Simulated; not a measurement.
**Cohesion in the molecular crystal CHBr3**

These are results of DFT PBE+D3(BJ), scalar-relativistic, plane waves, PAW, not measurements.

Settings: cutoff 420 eV, Γ-centred mesh 6×6×4 on the computed 10-atom cell, Gaussian smearing of 0.02 eV; no spin polarisation.

The relaxed primitive cell holds 2 CHBr3 (symmetry kept; residual pressure -0.01 GPa). Each molecule is also computed alone in a box with 9 Å or more between images, first as cut from the crystal, then relaxed.

Space group P6_3 (No. 173). a = 6.302 Å, b = 6.302 Å, c = 7.040 Å, α = 90.00°, β = 90.00°, γ = 120.00°
```csv
atom,site,symmetry,x,y,z
H,2b,3..,0.6667,0.3333,0.2336
C,2b,3..,0.6667,0.3333,0.0786
Br,6c,1,0.7051,0.6460,0.9996
```

The lattice energy is -0.601 eV (-58.0 kJ/mol) a molecule against the relaxed free molecules, without zero-point or thermal terms. Free molecules keep the site symmetry that they have in the crystal, and one conformer stands for all of a formula. The molecules are strained by 0.001 eV each in the crystal, which takes 121.0 Å³ a molecule. The gap on the mesh is 3.61 eV in the crystal and 3.88 eV between the free molecule's highest filled and lowest empty level.

Cost: 3 runs of about 1.5 core-minutes in all, on Arm Neoverse V2 (shared hosts).